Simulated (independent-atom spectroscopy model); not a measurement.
Model calculation of the refractive index n = 1 − δ + i β from Henke atomic scattering factors, independent atoms; the tables cover 30 eV to 30 keV.

The intended calculation: Sr₈Co₃N₈, density 4.583 g/cm³, photon energy 1740 eV.

Q: This was typed. What does the program do?

```yaml
formula: Sr8Co3N8
density: -4.583   # g/cm3
photon_energy: 1740   # eV
```

A: It refuses the input: density must be positive. The density has a minus sign. The sound input gives δ = 2.258e-04 and β = 3.114e-05.
